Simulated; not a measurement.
A geometry of C away from equilibrium: step 13 of the relaxation of a generated trial cell of C in the A7 structure type. These are r2SCAN (plane waves to 500 eV, PAW, scalar-relativistic) values and carry that method's errors. Γ-centred k-mesh 13×13×13 on the run's cell (coarser than for final values), Fermi–Dirac smearing 0.05 eV.

```yaml
crystal:
  lattice:
    - [1.22453, 0.70698, 2.86021]
    - [-1.22453, 0.70698, 2.86021]
    - [0.00000, -1.41397, 2.86021]
  atoms:
    - { symbol: C, position: [0.16630, 0.16630, 0.16630] }
    - { symbol: C, position: [0.83370, 0.83370, 0.83370] }
```

Question: Which atoms carry the largest force, and which way does it point?

Answer: No atom: all forces are below 0.005 eV/Å; only the cell is out of equilibrium.

Question: What is the pressure?

Answer: +7.6 GPa, compression positive.

Question: How far above the relaxed end point is this geometry?

Answer: 0.06 eV/atom; the path ends in R-3m (No. 166) (AFLOW prototype A_hR2_166_c (as in C)).

No spin polarisation in the result. No dispersion correction is included, so spacings between layers, chains or molecules are soft and tend to come out too large.

The run could not lose the symmetry of its start.
